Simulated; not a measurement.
Task: Monolayer TaP4Si2 (MA2Z4 (prismatic core, outer Z over the empty site)-type, P-6m2 in the vacuum cell, 7 atoms) is relaxed with the unnamed program at the r²SCAN+D4 level (PAW). What in-plane lattice and thickness result?

Result: a = 3.521 Å; 9.31 Å between the outermost nuclei.

Electronic character: metallic. Work function: 5.42 eV. Gap with spin–orbit coupling: none.

The layer was typed in or built on a layer type; whether it exists free-standing was not checked. Symmetry was held in the r²SCAN+D4 relaxation; its stability against distortions is not shown here. The workflow began spin-polarised and lost its moments. The cell computed holds one Ta atom, so no antiferromagnetic order was within reach. Scalar-relativistic: spin–orbit coupling is off unless named, which matters more the heavier the elements.

Potentials: the later of the program's two PAW sets.
